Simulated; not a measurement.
Total density of states per atom from r²SCAN+D4 (plane waves, PAW), in 0.25 eV bins, energy from the Fermi level:

| E (eV) | states/eV/atom |
|---|---|
| -7.85 | 0.00 |
| -7.60 | 0.00 |
| -7.35 | 0.00 |
| -7.10 | 0.00 |
| -6.85 | 0.00 |
| -6.60 | 0.00 |
| -6.35 | 0.00 |
| -6.10 | 0.00 |
| -5.85 | 0.00 |
| -5.60 | 0.00 |
| -5.35 | 0.00 |
| -5.10 | 0.00 |
| -4.85 | 0.00 |
| -4.60 | 0.00 |
| -4.35 | 0.00 |
| -4.10 | 0.00 |
| -3.85 | 0.00 |
| -3.60 | 0.00 |
| -3.35 | 0.00 |
| -3.10 | 0.19 |
| -2.85 | 0.36 |
| -2.60 | 0.61 |
| -2.35 | 1.33 |
| -2.10 | 1.29 |
| -1.85 | 1.16 |
| -1.60 | 1.18 |
| -1.35 | 2.83 |
| -1.10 | 0.64 |
| -0.85 | 0.06 |
| -0.60 | 1.06 |
| -0.35 | 1.27 |
| -0.10 | 0.89 |
| 0.15 | 0.80 |
| 0.40 | 0.36 |
| 0.65 | 0.36 |
| 0.90 | 0.00 |
| 1.15 | 0.00 |
| 1.40 | 0.00 |
| 1.65 | 0.00 |
| 1.90 | 0.00 |
| 2.15 | 0.00 |
| 2.40 | 0.00 |
| 2.65 | 0.23 |
| 2.90 | 0.27 |
| 3.15 | 0.30 |
| 3.40 | 0.36 |
| 3.65 | 0.39 |
| 3.90 | 0.32 |
| 4.15 | 0.37 |
| 4.40 | 0.39 |
| 4.65 | 0.51 |

Question: Which of these materials gives this?
A) HfMo2C2O2, ordered double-metal MXene-type layer
B) Nb2H2NO2, M2XT2 MXene (fcc sites)-type layer
C) Y2CS2, M2XT2 MXene (fcc sites)-type layer
D) C, α-graphyne-type layer

Answer: C, Y2CS2, M2XT2 MXene (fcc sites)-type layer

Space group P-3m1 (M2XT2 MXene (fcc sites)-type). The layer was typed in or built on a layer type; whether it exists free-standing was not checked. Symmetry was held in the r²SCAN+D4 relaxation; its stability against distortions is not shown here. The run is not spin-polarised. Spin–orbit coupling is left out wherever it is not named.

Potentials: the later of the program's two PAW sets.
